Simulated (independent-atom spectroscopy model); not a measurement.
## X-ray reflectivity of CuO / SiC

Model calculation of the specular X-ray reflectivity by Parratt recursion with Névot-Croce roughness and Henke factors; no beam divergence or background; θ is the grazing angle of incidence, not 2θ. Photon energy 8047.8 eV; layers from the top.

```csv
layer,density (g/cm³),thickness (nm),roughness of its top (nm)
CuO,6.04,11.3,0.74
SiC,3.21,substrate,0.4
```

| θ (°) | log₁₀ R |
| --- | --- |
| 0.1 | -0.01 |
| 0.15 | -0.01 |
| 0.2 | -0.01 |
| 0.25 | -0.02 |
| 0.3 | -0.15 |
| 0.35 | -0.38 |
| 0.4 | -0.79 |
| 0.45 | -1.41 |
| 0.5 | -2.24 |
| 0.55 | -2.28 |
| 0.6 | -2.07 |
| 0.65 | -2.08 |
| 0.7 | -2.26 |
| 0.75 | -2.59 |
| 0.8 | -3.13 |
| 0.85 | -3.72 |
| 0.9 | -3.45 |
| 0.95 | -3.19 |
| 1 | -3.14 |
| 1.05 | -3.25 |
| 1.1 | -3.50 |
| 1.15 | -3.97 |
| 1.2 | -4.83 |
| 1.25 | -4.75 |
| 1.3 | -4.22 |
| 1.35 | -4.05 |
| 1.4 | -4.06 |
| 1.45 | -4.22 |
| 1.5 | -4.55 |
| 1.55 | -5.20 |
| 1.6 | -7.53 |
| 1.65 | -5.35 |
| 1.7 | -4.95 |
| 1.75 | -4.84 |
| 1.8 | -4.90 |
| 1.85 | -5.10 |
| 1.9 | -5.47 |
| 1.95 | -6.07 |
| 2 | -6.25 |
| 2.05 | -5.83 |

The reflectivity stays below one half from 0.35° on. Away from its ends the grid shows 5 minima deeper than 0.02 in log₁₀ R, and log₁₀ R is -5.8 at 2.05°.
